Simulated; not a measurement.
Input:

Input:
```yaml
crystal:
  lattice:
    - [3.8576076559, 0.0, 0.0]
    - [0.0, 3.8576076559, 0.0]
    - [0.0, 0.0, 3.8576076559]
  atoms:
    - { symbol: Sr, position: [0.0, 0.0, 0.0] }
    - { symbol: V, position: [0.5, 0.5, 0.5] }
    - { symbol: O, position: [0.0, 0.5, 0.5] }
    - { symbol: O, position: [0.5, 0.5, 0.0] }
    - { symbol: O, position: [0.5, 0.0, 0.5] }
kpoints:
  mp_grid: { grid: [11, 11, 11] }
  band_path:
    path:
      - [[0.0, 0.0, 0.0], [0.0, 0.5, 0.0], [0.5, 0.5, 0.0], [0.0, 0.0, 0.0], [0.5, 0.5, 0.5], [0.0, 0.5, 0.0]]  # Γ-X-M-Γ-R-X
      - [[0.5, 0.5, 0.5], [0.5, 0.5, 0.0]]  # R-M
    npoints: 18
basis: { xc_grid: 2 }
hamiltonian:
  xc: pbe
  pseudopotentials: { kind: paw }
scf:
  n_extra_bands: 10
  convergence: { dr2_threshold: 0.0000000001 }
  occupations: { method: gaussian, width: 0.05 }
checkpoint: { write: metal.run }
output:
  forces: true
  stress: true
  eigenvalues: true
  cutoff_correction: 700 eV
  dos:
    e_range: [-15.0, 12.0]
    de: 0.05
    nscf_kmesh: { grid: [16, 16, 16] }
    projected: { site_lists: { cell: [O, Sr, V] } }
```

Output (shortened):

```
Pseudopotential: Sr, paw, valence charge 10
Pseudopotential: V, paw, valence charge 13
Pseudopotential: O, paw, valence charge 6
Functional definition: PBE
Crystal: 5 atoms, lattice volume = 57.406 Å³
Basis set: ecut = 420 eV, 1141 PW (Γ), exchange–correlation on 54×54×54 points (8 copies of the dense FFT grid, shifted against one another)
Bands: 31, of which v1, the nominal top of the filled ones, is band 21 counted from 1 (20 counted from 0)
Symmetry: 48 space group operations
Space group: Pm-3m (ITA 221), of the structure as read, at distance tolerance 3.9e-5 Å
k-points: 56 of 1331
SCF iter   1: F=—  HF=-8165.254545 eV  |F-HF|=—  |Δ(HF+E_count)|=         —  Δρ=3.09e-3  dr2=4.77e-3  ethr=1.77e-3  ⟨swp⟩=6.6  Hψ=8375  notcnv=0  defer=25
preconditioner: auto → Resta (q_TF=auto, 2.579 Å⁻¹)
SCF iter   2: F=—  HF=-8165.259533 eV  |F-HF|=—  |Δ(HF+E_count)|=   4.99e-3  Δρ=2.25e-3  dr2=2.67e-3  ethr=1.16e-5  ⟨swp⟩=2.6  Hψ=3330  notcnv=0  defer=107
SCF iter   3: F=—  HF=-8165.259214 eV  |F-HF|=—  |Δ(HF+E_count)|=   3.19e-4  Δρ=1.04e-3  dr2=6.42e-4  ethr=6.50e-6  ⟨swp⟩=2.3  Hψ=2112  notcnv=0  defer=107
SCF iter   4: F=—  HF=-8165.259125 eV  |F-HF|=—  |Δ(HF+E_count)|=   8.91e-5  Δρ=1.52e-4  dr2=7.75e-6  ethr=1.57e-6  ⟨swp⟩=2.2  Hψ=2015  notcnv=0  defer=107
SCF iter   5: F=—  HF=-8165.258186 eV  |F-HF|=—  |Δ(HF+E_count)|=   9.39e-4  Δρ=5.44e-5  dr2=1.55e-6  ethr=1.89e-8  ⟨swp⟩=2.1  Hψ=2587  notcnv=0  defer=107
SCF iter   6: F=—  HF=-8165.258184 eV  |F-HF|=—  |Δ(HF+E_count)|=   2.60e-6  Δρ=9.89e-6  dr2=5.06e-8  ethr=3.78e-9  ⟨swp⟩=2.1  Hψ=2115  notcnv=0  defer=107
SCF iter   7: F=—  HF=-8165.258184 eV  |F-HF|=—  |Δ(HF+E_count)|=  5.82e-11  Δρ=2.38e-6  dr2=4.68e-9  ethr=1.23e-10  ⟨swp⟩=2.1  Hψ=2132  notcnv=0  defer=107
SCF iter   8: F=—  HF=-8165.258184 eV  |F-HF|=—  |Δ(HF+E_count)|=  8.54e-10  Δρ=1.24e-6  dr2=1.35e-9  ethr=1.14e-11  ⟨swp⟩=2.3  Hψ=1956  notcnv=0  defer=107
SCF iter  10: F=-8165.258184 eV  HF=-8165.258184 eV  |F-HF|=1.82e-12  |Δ(HF+E_count)|=  1.34e-10  Δρ=4.90e-8  dr2=1.13e-12  ethr=1.00e-12  ⟨swp⟩=10.2  Hψ=8216  notcnv=0
SCF 1 converged in 10 iterations: F = -8165.258184 eV  dr2 = 1.13e-12
NSCF: frozen V_eff on 110 k-points
NSCF: frozen V_eff on 165 k-points
SCF converged after 10 iterations
Free energy (F): -8165.258184 eV
Harris-Foulkes:  -8165.258184 eV  (|F-HF|=1.82e-12)
Internal energy: -8165.256094 eV  (E = F + TS)
E sigma→0 (E₀):  -8165.257139 eV
Entropy (-TS):   -0.002090 eV (-0.418 meV/atom)
Estimated correction to a cutoff of 700 eV: -0.020555 eV
Fermi energy:    12.242148 eV
--- Per-component energies (eV) ---
  E_band       = -228.144299
  E_kinetic    = 1109.597381
  E_local      = -2657.451567  (includes V_loc(G=0)·N_el)
  E_nonlocal   = 295.178828
  E_hartree    = 988.930912
  E_xc         = -527.959347
  E_vxc        = -613.743475  (∫ρ·V_xc dr)
  E_paw        = -4277.968520  (= ΣΔE_a)
  E_vpaw       = -339.594926  (= ΣTr[D̂ρ^β])
  E_aug_tail   = 0.007649  (compensation charges beyond the density's cutoff)
  E_ewald      = -3095.591430
  E_smearing   = -0.002090  (= −TS)
  E_closure    =  0.000000  (closes the sum)
  Σ components = -8165.258184   (vs F -8165.258184, Δ=0.00e0)
  [band-id]    e_kinetic+e_local+e_nonlocal+2·e_hartree+e_vxc+e_vpaw+e_augmentation_tail = -228.144285   (vs E_band -228.144299, Δ=1.38e-5)
--- Forces (eV/Å), atoms counted from 1 ---
  atom   1  Sr     0.00000000     0.00000000     0.00000000
  atom   2  V      0.00000000     0.00000000     0.00000000
  atom   3  O      0.00000000     0.00000000     0.00000000
  atom   4  O      0.00000000     0.00000000     0.00000000
  atom   5  O      0.00000000     0.00000000     0.00000000
  max |Σ_I F_I| component: 0.0 eV/Å
--- Stress (GPa, compression-positive) ---
       -0.013499       0.000000       0.000000
        0.000000      -0.013499       0.000000
        0.000000       0.000000      -0.013499
  P = ⅓ Tr σ = -0.0135 GPa (-0.135 kbar)
--- Band table (eV; the first three rows and the last of 56) ---
  k-point 0: bands = ["-53.5206", "-27.3482", "-27.3482", "-27.3482", "-22.2043", "-7.3825", "-6.2183", "-6.2183", "-4.2103", "-4.2103", "-4.2103", "7.1524", "7.1524", "7.1524", "9.0859", "9.0859", "9.0859", "9.9109", "9.9109", "9.9109", "11.3838", "11.3838", …
  k-point 1: bands = ["-53.5205", "-27.3507", "-27.3480", "-27.3480", "-22.2019", "-7.3820", "-6.2345", "-6.2149", "-4.2056", "-4.2056", "-4.1519", "7.0352", "7.1484", "7.1484", "8.9527", "8.9527", "9.0095", "9.6301", "9.8334", "9.8334", "11.3927", "11.6051", …
  k-point 2: bands = ["-53.5204", "-27.3577", "-27.3477", "-27.3477", "-22.1955", "-7.3949", "-6.2494", "-6.2058", "-4.1930", "-4.1930", "-4.0079", "6.7199", "7.1389", "7.1389", "8.6319", "8.6319", "8.8150", "9.0365", "9.7071", "9.7071", "11.4170", "12.0828", …
  k-point 55: bands = ["-53.5191", "-27.3757", "-27.3757", "-27.3757", "-22.1318", "-6.1190", "-6.0539", "-6.0539", "-4.4865", "-4.4865", "-4.4357", "5.2234", "5.9145", "5.9145", "6.4293", "6.4795", "6.4795", "10.2217", "10.2217", "10.2604", "13.7790", …
```

Cost: about 26 core-seconds (a rough figure) on shared cores.

The PBE relaxation kept the symmetry of its start. The run is not spin-polarised. No Hubbard U is applied. Without spin polarisation and U, an open-shell compound can come out a false metal; SrVO₃, though, is a metal in experiment too. Scalar-relativistic: spin–orbit coupling is off unless named, which matters more the heavier the elements.

Potentials: the later of the program's two PAW sets.

The program is a plane-wave DFT code.
